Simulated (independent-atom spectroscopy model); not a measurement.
EuTaO₄: electron backscattering and penetration

Material: EuTaO₄, density 8.607 g/cm³ (from a DFT-relaxed cell). Monte Carlo simulation with 6000 electron tracks, free-atom Dirac elastic cross sections and the Joy-Luo stopping power; no straggling, secondaries or channelling.

Input settings:

```yaml
task: "sem"
elements: ["Eu", "Ta", "O"]
counts: [1, 1, 4]
density: 8.607   # g/cm^3
beam_energy: [5, 7, 20]   # keV
tilt: 0   # deg
```

Beam tilt 0° from the normal.

```
beam (keV)  backscatter coefficient  mean exit energy / beam energy  depth holding 99 % of tracks (nm)  median deposition depth (nm)  radius holding 90 % of exits (nm)
         5                     0.37                            0.74                                130                            39                                 61
         7                     0.38                            0.73                                220                            64                                110
        20                     0.41                            0.74                               1100                           320                                570
```

Run: 0.99 s of CPU time on 1 thread of Intel(R) Xeon(R) Processor @ 2.60GHz (shared host), peak memory 0.87 GiB.
